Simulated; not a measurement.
Consider the following.

In$_{2}$SbAs:
```cif
data_As3In6Sb3
_chemical_formula_sum 'In6 Sb3 As3'
_space_group_name_H-M_alt 'R3m :H'
_space_group_IT_number 160
_space_group_name_Hall 'R 3 -2"'
_cell_length_a 4.45789
_cell_length_b 4.45789
_cell_length_c 21.87249
_cell_angle_alpha 90.000
_cell_angle_beta 90.000
_cell_angle_gamma 120.000
loop_
_atom_site_label
_atom_site_type_symbol
_atom_site_symmetry_multiplicity
_atom_site_Wyckoff_symbol
_atom_site_fract_x
_atom_site_fract_y
_atom_site_fract_z
_atom_site_occupancy
In1 In 3 a 0.00000 0.00000 0.99506 1
In2 In 3 a 0.00000 0.00000 0.50467 1
Sb1 Sb 3 a 0.00000 0.00000 0.37567 1
As1 As 3 a 0.00000 0.00000 0.87458 1
```
(The calculation used a cell of 4 atoms; values per cell refer to that cell.)

This is the PBEsol-relaxed structure.

Q: All from plane-wave PAW PBEsol, unless another level is named. Give the electronic character.

A: no gap, with almost no states at the Fermi level (zero-gap or semimetallic).

Q: What about the formation energy from the elements (no fitted shifts)?

A: -0.11 eV/atom.

Q: Predict the gap with spin–orbit coupling.

A: about 0.02 eV on the 8×8×8 mesh and a coarse band path. This is an upper bound: the bands may come closer or touch between the sampled points, so a true gap is not shown.

The workflow started from a Materials Project entry (that database holds measured and hypothetical structures alike); the Crystallography Open Database copy checked does not list it. Its standing as an ambient phase is unchecked. The cell was relaxed with PBEsol under the symmetry of its start; its stability against distortions is not shown here. A small band overlap can be real or an error of a semilocal functional. The references are the lowest solids computed at this level, not always the standard phases. Spin–orbit coupling is left out wherever it is not named.

Potentials: the later of the program's two PAW sets.
